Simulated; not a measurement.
SiB$_{2}$Mo$_{5}$ in space group I4/mcm (No. 140; Si on 4a, B on 8h, Mo on 4c, Mo on 16l) is relaxed with r²SCAN (plane waves, PAW). What lattice parameters of the conventional cell result?

a = 6.022 Å, c = 11.093 Å.

Give the free coordinates with the occupied sites.

In one choice of origin and axes:

```csv
atom,site,symmetry,x,y,z
Si,4a,422,0.0000,0.0000,0.2500
B,8h,m.2m,0.3799,0.1201,0.0000
Mo,4c,4/m..,0.0000,0.0000,0.0000
Mo,16l,..m,0.1649,0.3351,0.1389
```

Is it a metal or does it have a gap at this level?

No gap at this level.

The first step of the workflow began from a Materials Project structure, measured or hypothetical; the Crystallography Open Database files this formula in space group No. 140, but the cells were not matched. Whether it is the stable phase at ambient conditions was not checked. The cell was relaxed with r²SCAN under the symmetry of its start; whether a distortion lowers the energy is not shown. The run is not spin-polarised. Spin–orbit coupling is left out wherever it is not named.

Potentials: the later of the program's two PAW sets.
